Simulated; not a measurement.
Input file for the program:

Input:
```yaml
crystal:
  lattice:
    - [4.9213945618, 0.0, 0.0]
    - [-2.4606972809, 4.2620527126, 0.0]
    - [0.0, 0.0, 3.0834284059]
  atoms:
    - { symbol: Zr, position: [0.0, 0.0, 0.5] }
    - { symbol: Zr, position: [0.3333333333, 0.6666666667, 0.0] }
    - { symbol: Zr, position: [0.6666666667, 0.3333333333, 0.0] }
kpoints:
  mp_grid: { grid: [10, 10, 13] }
  band_path:
    path:
      - [[0.0, 0.0, 0.0], [0.5, 0.0, 0.0], [0.3333333333, 0.3333333333, 0.0], [0.0, 0.0, 0.0], [0.0, 0.0, 0.5], [0.5, 0.0, 0.5], [0.3333333333, 0.3333333333, 0.5], [0.0, 0.0, 0.5]]  # Γ-M-K-Γ-A-L-H-A
      - [[0.5, 0.0, 0.5], [0.5, 0.0, 0.0]]  # L-M
      - [[0.3333333333, 0.3333333333, 0.5], [0.3333333333, 0.3333333333, 0.0]]  # H-K
    npoints: 12
basis: { xc_grid: 2 }
hamiltonian:
  xc: lda
  pseudopotentials: { kind: paw }
scf:
  n_extra_bands: 8
  convergence: { dr2_threshold: 0.0000000001 }
  occupations: { method: gaussian, width: 0.1 }
checkpoint: { write: metal.run }
output:
  forces: true
  stress: true
  eigenvalues: true
  cutoff_correction: 700 eV
  dos:
    e_range: [-15.0, 12.0]
    de: 0.05
    nscf_kmesh: { grid: [15, 15, 20] }
    projected: { site_lists: { cell: [Zr] } }
```

Output (shortened):

```
Pseudopotential: Zr, paw, valence charge 12
Functional definition: SPW92
Crystal: 3 atoms, lattice volume = 64.676 Å³
Basis set: ecut = 420 eV, 1253 PW (Γ), exchange–correlation on 72×72×48 points (8 copies of the dense FFT grid, shifted against one another)
Bands: 26, of which v1, the nominal top of the filled ones, is band 18 counted from 1 (17 counted from 0)
Symmetry: 24 space group operations
Space group: P6/mmm (ITA 191), of the structure as read, at distance tolerance 4.0e-5 Å
k-points: 98 of 1300
SCF iter   1: F=—  HF=-12232.471854 eV  |F-HF|=—  |Δ(HF+E_count)|=         —  Δρ=1.12e-2  dr2=1.90e-1  ethr=1.77e-3  ⟨swp⟩=4.9  Hψ=9217  notcnv=0
preconditioner: auto → none
SCF iter   2: F=—  HF=-12232.460616 eV  |F-HF|=—  |Δ(HF+E_count)|=   1.12e-2  Δρ=8.30e-3  dr2=1.23e-1  ethr=5.27e-4  ⟨swp⟩=1.0  Hψ=3332  notcnv=0
SCF iter   3: F=—  HF=-12232.443319 eV  |F-HF|=—  |Δ(HF+E_count)|=   1.73e-2  Δρ=1.84e-3  dr2=1.44e-3  ethr=3.41e-4  ⟨swp⟩=2.0  Hψ=3224  notcnv=0
SCF iter   4: F=—  HF=-12232.443291 eV  |F-HF|=—  |Δ(HF+E_count)|=   2.81e-5  Δρ=6.72e-4  dr2=8.16e-4  ethr=4.01e-6  ⟨swp⟩=2.2  Hψ=3569  notcnv=0
SCF iter   5: F=—  HF=-12232.443142 eV  |F-HF|=—  |Δ(HF+E_count)|=   1.49e-4  Δρ=1.12e-4  dr2=1.31e-5  ethr=2.27e-6  ⟨swp⟩=1.4  Hψ=2539  notcnv=0
SCF iter   6: F=—  HF=-12232.443140 eV  |F-HF|=—  |Δ(HF+E_count)|=   2.09e-6  Δρ=2.10e-5  dr2=4.95e-7  ethr=3.64e-8  ⟨swp⟩=2.4  Hψ=3292  notcnv=0
SCF iter   7: F=—  HF=-12232.443140 eV  |F-HF|=—  |Δ(HF+E_count)|=   1.95e-7  Δρ=4.04e-6  dr2=3.46e-9  ethr=1.38e-9  ⟨swp⟩=1.9  Hψ=3023  notcnv=0  defer=154
SCF iter   8: F=-12232.443140 eV  HF=-12232.443140 eV  |F-HF|=3.64e-12  |Δ(HF+E_count)|=  4.57e-10  Δρ=3.93e-7  dr2=3.12e-11  ethr=1.00e-12  ⟨swp⟩=7.0  Hψ=12345  notcnv=0
SCF 1 converged in 8 iterations: F = -12232.443140 eV  dr2 = 3.12e-11
NSCF: frozen V_eff on 111 k-points
NSCF: frozen V_eff on 297 k-points
SCF converged after 8 iterations
Free energy (F): -12232.443140 eV
Harris-Foulkes:  -12232.443140 eV  (|F-HF|=3.64e-12)
Internal energy: -12232.430530 eV  (E = F + TS)
E sigma→0 (E₀):  -12232.436835 eV
Entropy (-TS):   -0.012610 eV (-4.203 meV/atom)
Estimated correction to a cutoff of 700 eV: -0.000978 eV
Fermi energy:    14.865429 eV
--- Per-component energies (eV) ---
  E_band       = -251.268775
  E_kinetic    = 1005.317656
  E_local      = -1797.050454  (includes V_loc(G=0)·N_el)
  E_nonlocal   = 255.529978
  E_hartree    = 555.429603
  E_xc         = -482.810243
  E_vxc        = -573.672220  (∫ρ·V_xc dr)
  E_paw        = -8548.628750  (= ΣΔE_a)
  E_vpaw       = -252.253175  (= ΣTr[D̂ρ^β])
  E_aug_tail   = 0.000069  (compensation charges beyond the density's cutoff)
  E_ewald      = -3221.329593
  E_core_change = 1.111203  (= ΣΔE_core)
  E_smearing   = -0.012610  (= −TS)
  E_closure    = 0.000000  (closes the sum)
  Σ components = -12232.443140   (vs F -12232.443140, Δ=0.00e0)
  [band-id]    e_kinetic+e_local+e_nonlocal+2·e_hartree+e_vxc+e_vpaw+e_augmentation_tail = -251.268938   (vs E_band -251.268775, Δ=-1.63e-4)
--- Forces (eV/Å), atoms counted from 1 ---
  atom   1  Zr     0.00000000     0.00000000     0.00000000
  atom   2  Zr     0.00000000     0.00000000     0.00000000
  atom   3  Zr     0.00000000     0.00000000     0.00000000
  max |Σ_I F_I| component: 5.55e-17 eV/Å
--- Stress (GPa, compression-positive) ---
       -0.000306       0.000000       0.000000
        0.000000      -0.000306       0.000000
        0.000000       0.000000      -0.000634
  P = ⅓ Tr σ = -0.0004 GPa (-0.004 kbar)
--- Band table (eV; the first three rows and the last of 98) ---
  k-point 0: bands = ["-33.7008", "-33.4402", "-33.1996", "-12.0082", "-12.0082", "-11.9386", "-11.9386", "-11.4106", "-11.0893", "-10.9633", "-10.9245", "-10.9245", "9.2698", "12.2807", "14.4185", "14.4185", "14.4849", "14.4849", "14.6879", "15.7311", …
  k-point 1: bands = ["-33.6948", "-33.4377", "-33.1955", "-12.0023", "-12.0023", "-11.9278", "-11.9278", "-11.4508", "-11.1399", "-11.0042", "-10.9271", "-10.9271", "9.4124", "12.4407", "14.2332", "14.2332", "14.3710", "14.3710", "14.9190", "15.8880", …
  k-point 2: bands = ["-33.6780", "-33.4308", "-33.1842", "-11.9858", "-11.9858", "-11.8972", "-11.8972", "-11.5602", "-11.2786", "-11.1164", "-10.9348", "-10.9348", "9.8186", "12.8749", "13.7738", "13.7738", "14.0721", "14.0721", "15.5966", "16.3603", …
  k-point 97: bands = ["-33.5904", "-33.2842", "-33.2495", "-12.3358", "-12.0338", "-11.9619", "-11.7137", "-11.5654", "-11.5140", "-11.5045", "-11.3666", "-10.8461", "11.6907", "12.9563", "13.4775", "13.6606", "13.7344", "13.9297", "15.0362", "15.5575", …
```

Cost: around 26 core-seconds (rough) on shared cores.

This is a known high-pressure phase of the composition, computed here at zero pressure and temperature. The LDA relaxation kept the symmetry of its start; whether a distortion lowers the energy is not shown. The run is not spin-polarised. Scalar-relativistic: spin–orbit coupling is off unless named, which matters more the heavier the elements.

Potentials: the later of the program's two PAW sets.

The program is a plane-wave DFT code.
